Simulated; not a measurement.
Be2Si:
```yaml
crystal:
  lattice:
    - [2.40894, 0.00000, 0.00000]
    - [-1.20447, 2.08620, 0.00000]
    - [0.00000, 0.00000, 34.00000]
  atoms:
    - { symbol: Be, position: [0.66667, 0.33333, 0.44070] }
    - { symbol: Si, position: [0.00000, 0.00000, 0.50000] }
    - { symbol: Be, position: [0.33333, 0.66667, 0.55930] }
```
The layer is periodic in x and y and isolated along z.

Relaxed with PBE.

Task: All from the unnamed program at the PBE level (PAW), unless another level is named. Give the electronic character.

Result: metallic.

Task: What about the work function?

Result: 4.63 eV.

Space group P-3m1 (1T M2X-type). The layer was typed in or built on a layer type; whether it exists free-standing was not checked. Symmetry was held in the PBE relaxation; whether a distortion lowers the energy is not shown.

Potentials: the later of the program's two PAW sets.
